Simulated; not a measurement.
Question: Each is relaxed and computed with DFT-PBEsol with PAW potentials. Which is the only one with a gap?
A) GaP, CsCl type
B) InP, CsCl type
C) CoP, CsCl type
D) MgO, CsCl type

Answer: D, MgO, CsCl type. MgO: gap 2.47 eV (indirect); InP: metal; GaP: metal; CoP: metal. Constructed cells (a structure type filled with these elements, in neither database checked): InP, CsCl type; GaP, CsCl type; CoP, CsCl type. Not the usual ambient phase: MgO, CsCl type; InP, CsCl type; GaP, CsCl type. Began spin-polarised and lost the moments: CoP, CsCl type. Unstable at this level: MgO, CsCl type; GaP, CsCl type. All cells were relaxed under the symmetry of their starts (and spin orders); stability against distortions was not tested throughout. Scalar-relativistic: spin–orbit coupling is off unless named, which matters more the heavier the elements.

Potentials: the earlier of the program's two PAW sets. The files were generated under PBE; for other functionals the program regenerates the frozen cores, and for LDA and PBEsol the local potential too.
